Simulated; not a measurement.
Yb, first-principles data

Yb:
```yaml
crystal:
  lattice:
    - [0.00000, 2.61125, 2.61125]
    - [2.61125, 0.00000, 2.61125]
    - [2.61125, 2.61125, 0.00000]
  atoms:
    - { symbol: Yb, position: [0.00000, 0.00000, 0.00000] }
```

Space group Fm-3m (No. 225), fcc (Cu type); conventional cell a = 5.2225 Å, b = 5.2225 Å, c = 5.2225 Å, α = 90.00°, β = 90.00°, γ = 90.00°.

Method: DFT-PBE with PAW potentials. Geometry: relaxed at this level of theory. Other levels are named where they apply.

### Cell and energy

- Volume per atom: 35.61 Å³
- Density: 8.07 g/cm³

### Electronic structure

- Electronic character = metallic (no gap)
- Density of states at the Fermi level = 0.47 states/eV per atom (mean over ±0.08 eV)

### Magnetism

* **Magnetic order**: non-magnetic (starting moments vanished)

Its a lies over 2 % below tabulated measurements. The 4f shell stays nearly full (13.8 electrons), as in divalent ytterbium, so a change to the trivalent state isn't the cause.

Symmetry was held in the PBE relaxation. The workflow began spin-polarised and lost its moments. The 4f shell is in the valence. No Hubbard U is applied. Spin–orbit coupling is left out wherever it is not named.

Potentials: the later of the program's two PAW sets.
